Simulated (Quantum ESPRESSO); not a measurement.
```xyz
10
Lattice="0.0000 4.2224 4.2224 4.2224 0.0000 4.2224 4.2224 4.2224 0.0000" Properties=species:S:1:pos:R:3 pbc="T T T"
Sr     2.1112     2.1112     2.1112
Sr     6.3336     6.3336     6.3336
Y      4.2224     4.2224     4.2224
Nb     0.0000     0.0000     0.0000
O      2.0073     4.2224     4.2224
O      6.4374     4.2224     4.2224
O      4.2224     2.0073     4.2224
O      4.2224     6.4374     4.2224
O      4.2224     4.2224     2.0073
O      4.2224     4.2224     6.4374
```
The cell comes from the Materials Project (a computed structure). It is Sr2YNbO6 in Fm-3m; whether this form has been observed was not checked. Stability against distortions was not tested. Forces on the atoms reach 0.33 eV/Å at this level. The run has no spin polarisation.

With PBE (a modified build of Quantum ESPRESSO; gradients by PAW reconstruction on its ground state; JTH PAW datasets, 22.5 Ha):

| quantity | PBE |
|---|---|
| Vzz O (a.u.) | -0.204 |

Cores are frozen. Against all-electron runs on small test molecules, this scheme's |Vzz| missed by −2 to +6 % on O.

**Question.** What does the LDA, on its own JTH datasets and the same geometry, give?

**Answer.** 
```tsv
quantity	LDA	LDA − PBE
Vzz O (a.u.)	-0.239	-0.035
```
